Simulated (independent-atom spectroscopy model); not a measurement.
## X-ray reflectivity of PbS / SnO₂ / MgO

Simulated: specular X-ray reflectivity by Parratt recursion with Névot-Croce roughness and Henke factors; no beam divergence or background; θ is the grazing angle of incidence, not 2θ. Photon energy 17479.3 eV; layers from the top.

| layer | density (g/cm³) | thickness (nm) | roughness of its top (nm) |
| --- | --- | --- | --- |
| PbS | 6.84 | 55.9 | 0.58 |
| SnO₂ | 5.98 | 4.44 | 0.45 |
| MgO | 3.58 | substrate | 0.57 |

(θ (°), log₁₀ R): (0.060, -0.04), (0.070, -0.05), (0.080, -0.06), (0.090, -0.07), (0.100, -0.08), (0.110, -0.09), (0.120, -0.11), (0.130, -0.14), (0.140, -0.19), (0.150, -0.28), (0.160, -0.51), (0.170, -0.79), (0.180, -0.98), (0.190, -1.17), (0.200, -1.31), (0.210, -1.46), (0.220, -1.55), (0.230, -1.73), (0.240, -1.74), (0.250, -1.94), (0.260, -1.98), (0.270, -2.01), (0.280, -2.26), (0.290, -2.18), (0.300, -2.27), (0.310, -2.53), (0.320, -2.37), (0.330, -2.48), (0.340, -2.78), (0.350, -2.56), (0.360, -2.65), (0.370, -3.00), (0.380, -2.76), (0.390, -2.79), (0.400, -3.20), (0.410, -2.98), (0.420, -2.92), (0.430, -3.33), (0.440, -3.22), (0.450, -3.07)

The reflectivity stays below one half from 0.16° on. Away from its ends the grid shows 6 minima deeper than 0.02 in log₁₀ R, and log₁₀ R is -3.1 at 0.45°. Above the critical angle this step would barely resolve the fastest fringes.
